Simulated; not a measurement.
An unnamed-code run. Input:

Unnamed-code input:
```yaml
crystal:
  lattice:
    - [4.5241486786, 0.0, 0.0]
    - [-2.2620743393, 3.9180276862, 0.0]
    - [0.0, 0.0, 6.3168239089]
  atoms:
    - { symbol: V, position: [0.0, 0.5, 0.1666666667] }
    - { symbol: V, position: [0.5, 0.0, 0.5] }
    - { symbol: V, position: [0.5, 0.5, 0.8333333333] }
    - { symbol: Si, position: [0.8368486776, 0.6736973552, 0.5] }
    - { symbol: Si, position: [0.1631513224, 0.8368486776, 0.8333333333] }
    - { symbol: Si, position: [0.3263026448, 0.1631513224, 0.1666666667] }
    - { symbol: Si, position: [0.1631513224, 0.3263026448, 0.5] }
    - { symbol: Si, position: [0.8368486776, 0.1631513224, 0.8333333333] }
    - { symbol: Si, position: [0.6736973552, 0.8368486776, 0.1666666667] }
kpoints:
  mp_grid: { grid: [11, 11, 7] }
basis: { xc_grid: 2 }
hamiltonian:
  xc: pbesol
  pseudopotentials: { kind: paw }
scf:
  occupations: { method: gaussian, width: 0.05 }
relax:
  f_tol: 0.002
  max_steps: 60
  cell: { stress_tol: 0.015 }
output: { eigenvalues: true }
```

Output (shortened):

```
Relaxation: its limit of steps is 60 (relax.max_steps)
Pseudopotentials: kind: paw
Pseudopotential: V, paw, valence charge 13
Pseudopotential: Si, paw, valence charge 4
Functional definition: PBEsol
Crystal: 9 atoms, lattice volume = 111.970 Å³
Basis set: ecut = 420 eV, 2175 PW (Γ), exchange–correlation on 64×64×90 points (8 copies of the dense FFT grid, shifted against one another)
Bands: 41, of which v1, the nominal top of the filled ones, is band 32 counted from 1 (31 counted from 0)
Symmetry: 12 space group operations
Space group: P6222 (ITA 180), of the structure as read, at distance tolerance 4.8e-5 Å
k-points: 64 of 847 (time reversal used)
PAW frozen core: V, regenerated for the run's functional, and the local potential with it
PAW frozen core: Si, regenerated for the run's functional, and the local potential with it
Initial wavefunctions: pseudopotential atomic-orbital guess
Eigensolver: davidson
Functional: x = pbesol(κ = 0.804, μ = 0.12345679012345678), c = pbesol(β = 0.046)
all-band conjugate gradients solve this SCF's bands
SCF 1 converged in 6 iterations: F = -12390.156664 eV  dr2 = 2.17e-8
relax step   1: F+E_penalty+E_count = -12390.15666362 eV  Δ(F+E_penalty+E_count) = +0.000e0 eV  max|allowed force component| = 5.698e-3 eV/Å  Δτ_max = 0.0000 Å  P = +0.003 GPa  Ω = 111.970 Å³  (6 SCF iters, dr2 threshold 1.00e-7 eV, accepted)
density extrapolation: transplant  |δρ|_rms = 3.270e-2 e/Å³  SAD shift = 7.436e-4 e/Å³
Crystal: 9 atoms, lattice volume = 111.957 Å³
Initial density: handed on by an earlier stage of this run
Initial wavefunctions: those handed on with the density
SCF 2 converged in 6 iterations: F = -12390.156786 eV  dr2 = 1.47e-11
relax step   2: F+E_penalty+E_count = -12390.15678580 eV  Δ(F+E_penalty+E_count) = -1.222e-4 eV  max|allowed force component| = 1.882e-3 eV/Å  Δτ_max = 0.0002 Å  P = +0.008 GPa  Ω = 111.957 Å³  energy of the carried Pulay correction = +3.853e-6 eV  (6 SCF …
density extrapolation: transplant  |δρ|_rms = 3.269e-2 e/Å³  SAD shift = 1.849e-4 e/Å³
Crystal: 9 atoms, lattice volume = 111.960 Å³
SCF 3 converged in 6 iterations: F = -12390.156790 eV  dr2 = 2.28e-12
relax step   3: F+E_penalty+E_count = -12390.15679031 eV  Δ(F+E_penalty+E_count) = -4.511e-6 eV  max|allowed force component| = 1.368e-4 eV/Å  Δτ_max = 0.0001 Å  P = -0.001 GPa  Ω = 111.960 Å³  energy of the carried Pulay correction = +3.000e-6 eV  (6 SCF …
Crystal: 9 atoms, lattice volume = 111.960 Å³
Initial wavefunctions: pseudopotential atomic-orbital guess (no wavefunctions were taken with the density)
SCF 4 converged in 8 iterations: F = -12390.156785 eV  dr2 = 3.15e-15
relax step   4: F+E_penalty+E_count = -12390.15678502 eV  Δ(F+E_penalty+E_count) = +5.285e-6 eV  max|allowed force component| = 1.362e-4 eV/Å  Δτ_max = 0.0000 Å  P = -0.001 GPa  Ω = 111.960 Å³  stress off target by 1.65e-3 GPa  SCF on the basis re-selected at …
SCF converged after 8 iterations
Stability not checked: this state was not tested for a lower state beside it, because too few of the mixer's solves of this state at the end of the SCF gave a …
Free energy (F): -12390.156785 eV
Harris-Foulkes:  -12390.156785 eV  (|F-HF|=3.64e-12)
Internal energy: -12390.148550 eV  (E = F + TS)
E sigma→0 (E₀):  -12390.152668 eV
Entropy (-TS):   -0.008235 eV (-0.915 meV/atom)
Fermi energy:    14.390847 eV
--- Per-component energies (eV) ---
  E_band       = -333.473937
  E_kinetic    = 1281.389024
  E_local      = -3792.119308  (includes V_loc(G=0)·N_el)
  E_nonlocal   = 19.919092
  E_hartree    = 1782.169278
  E_xc         = -732.343212
  E_vxc        = -796.360048  (∫ρ·V_xc dr)
  E_paw        = -6254.638186  (= ΣΔE_a)
  E_vpaw       = -610.642097  (= ΣTr[D̂ρ^β])
  E_aug_tail   = 0.000842  (compensation charges beyond the density's cutoff)
  E_ewald      = -4695.164481
  E_core_change = 0.638401  (= ΣΔE_core)
  E_smearing   = -0.008235  (= −TS)
  E_closure    = 0.000000  (closes the sum)
  Σ components = -12390.156785   (vs F -12390.156785, Δ=0.00e0)
--- Forces (eV/Å), atoms counted from 1 ---
  atom   1  V      0.00000000     0.00000000     0.00000000
  atom   2  V      0.00000000     0.00000000     0.00000000
  atom   3  V      0.00000000     0.00000000     0.00000000
  atom   4  Si     0.00000000     0.00013623     0.00000000
  atom   5  Si    -0.00011798     0.00006812     0.00000000
  atom   6  Si    -0.00011798    -0.00006812     0.00000000
  atom   7  Si     0.00000000    -0.00013623     0.00000000
  atom   8  Si     0.00011798    -0.00006812     0.00000000
  atom   9  Si     0.00011798     0.00006812     0.00000000
  max |Σ_I F_I| component: 3.70e-17 eV/Å
--- Stress (GPa, compression-positive) ---
       -0.000676       0.000000       0.000000
        0.000000      -0.000676       0.000000
        0.000000       0.000000      -0.001651
  P = ⅓ Tr σ = -0.0010 GPa (-0.010 kbar)
  The stress holds the Pulay correction. Without it, at fixed plane waves, as pw.x and ABINIT print it: P = -0.0479 GPa
  The stress includes an estimate of the error left by incomplete SCF convergence (largest component 0.0000 GPa).
--- Band table (eV; the first three rows and the last of 64) ---
  k-point 0: bands = ["-49.2477", "-49.2302", "-49.2302", "-23.3389", "-23.3389", "-23.3143", "-23.2538", "-23.2443", "-23.2443", "-23.1885", "-23.1885", "-23.1558", "0.7070", "4.0939", "4.0939", "8.2185", "9.0481", "9.0481", "9.1883", "9.1883", "10.6475", …
  k-point 1: bands = ["-49.2472", "-49.2334", "-49.2275", "-23.3510", "-23.3242", "-23.3122", "-23.2577", "-23.2566", "-23.2323", "-23.1946", "-23.1822", "-23.1568", "0.7833", "3.2671", "4.9805", "8.2797", "8.9725", "9.0092", "9.2219", "9.4001", "10.1708", …
  k-point 2: bands = ["-49.2457", "-49.2369", "-49.2256", "-23.3595", "-23.3079", "-23.3063", "-23.2716", "-23.2644", "-23.2220", "-23.2005", "-23.1757", "-23.1596", "1.0106", "2.5265", "5.8926", "8.4553", "8.8787", "8.9757", "8.9833", "9.6311", "9.7551", …
  k-point 63: bands = ["-49.2416", "-49.2343", "-49.2320", "-23.3467", "-23.3435", "-23.3308", "-23.2539", "-23.2397", "-23.2297", "-23.1875", "-23.1813", "-23.1692", "3.4556", "3.9193", "4.0528", "5.1239", "5.6985", "6.9297", "9.2584", "9.7267", "10.2060", …
  band table: 41 of 41 bands, residual norms ≤ 1.0e-3 eV
--- Relaxed structure (3 steps of the walk, 3 accepted, 1 SCFs on fresh bases) ---
  F+E_penalty+E_count = -12390.15678502 eV   max|allowed force component| = 1.362e-4 eV/Å   (the final SCF, on the basis selected at the relaxed cell)
to start a new deck from the relaxed geometry:
  cell:  # Å, volume = 111.9601 Å³
    - [4.522216549641286, 0.0, 0.0]
    - [-2.261108274820643, 3.916354413403765, 0.0]
    - [0.0, 0.0, 6.321644964892879]
  atoms:
    - { symbol: V, position: [5.55097460034535e-17, 0.5000000000000001, 0.1666666666666667] }
    - { symbol: V, position: [0.5, 0.0, 0.5] }
    - { symbol: V, position: [0.5, 0.5000000000000001, 0.8333333333333335] }
    - { symbol: Si, position: [0.8368832995930908, 0.6737665991861815, 0.5] }
    - { symbol: Si, position: [0.1631167004069093, 0.8368832995930908, 0.8333333333333335] }
    - { symbol: Si, position: [0.32623340081381863, 0.16311670040690932, 0.1666666666666667] }
    - { symbol: Si, position: [0.16311670040690932, 0.32623340081381863, 0.5] }
    - { symbol: Si, position: [0.8368832995930908, 0.16311670040690932, 0.8333333333333335] }
    - { symbol: Si, position: [0.6737665991861814, 0.8368832995930908, 0.1666666666666667] }
```

Cost: about 2.0 core-minutes (a rough figure) on shared cores.

Space group P6_222. The PBEsol relaxation kept the symmetry of its start. The run is not spin-polarised.

Potentials: the later of the program's two PAW sets.

The unnamed code is a plane-wave DFT program.
